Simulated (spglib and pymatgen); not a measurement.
Consider the following.

```xyz
4
Lattice="4.1122 0.0000 0.0000 0.0000 4.1547 0.0000 -0.1172 0.0000 5.8446" Properties=species:S:1:pos:R:3 pbc="T T T"
Ag     3.1656     3.1160     4.4426
Ag     0.8294     1.0387     1.4020
Br     1.0513     1.0387     4.3519
Br     2.9437     3.1160     1.4927
```

Task: Find the space group, the conventional cell and the occupied Wyckoff positions.

Result: Monoclinic, point group 2/m, Pearson symbol mP4; the primitive cell holds 4 atoms. Sites, in one of the equivalent choices of origin:

Space group P2₁/m (No. 11); a = 4.112 Å, b = 4.155 Å, c = 5.846 Å, α = γ = 90.00°, β = 91.15°

```
atom  site  symmetry       x       y       z
----  ----  --------  ------  ------  ------
Ag      2e         m  0.2085  0.2500  0.2399
Br      2e         m  0.2769  0.2500  0.7446
```

Coordinates from mp-570301 of the Materials Project (computed, not measured). Analysis: spglib and pymatgen, 0.01 Å.
